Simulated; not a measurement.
MgAl$_{3}$N$_{3}$O in space group Pm (No. 6; Pearson symbol mP8), PBEsol (plane waves, PAW). The conduction-band minimum lies at Γ, with 1 equivalent valley. Second derivatives d²E/dk² of the lowest band at one valley (eV·Å²), along Cartesian directions:

```json
[
 {"direction": "[100]", "d²E/dk²": "25.65"},
 {"direction": "[010]", "d²E/dk²": "26.66"},
 {"direction": "[001]", "d²E/dk²": "28.04"},
 {"direction": "[110]", "d²E/dk²": "26.16"},
 {"direction": "[101]", "d²E/dk²": "26.48"},
 {"direction": "[011]", "d²E/dk²": "27.35"}
]
```

Find the principal effective masses, the density-of-states mass and the conductivity mass.

Off-diagonal terms follow from H_xy = H[110] − (H_xx + H_yy)/2, and m*/mₑ = 7.620 eV·Å² over each eigenvalue: 0.27, 0.29, 0.30. One valley's DOS mass (m₁m₂m₃)^(1/3) = 0.28, conductivity mass 3/(Σ 1/mᵢ) = 0.28 mₑ.

What effective density of states Nc follows at 300 K for parabolic valleys?

Nc = 2.509e19 × 1 × (0.28)^(3/2) ≈ 3.7e18 cm⁻³.

With the computed static dielectric constant 8.86 (mean of the diagonal), estimate a hydrogenic donor's binding energy and radius.

E = 13.606 eV × 0.28/8.86² ≈ 49 meV; a = 0.529 Å × ε/m* ≈ 17 Å. Semilocal masses tend to be too small when the gap is underestimated.

The start of the workflow was typed in or built on a structure type; neither database checked (COD, Materials Project) lists it. Whether it is the stable phase at ambient conditions was not checked. The PBEsol relaxation kept the symmetry of its start; whether a distortion lowers the energy is not shown.

Potentials: the earlier of the program's two PAW sets. The files were generated under PBE; for other functionals the program regenerates the frozen cores, and for LDA and PBEsol the local potential too.
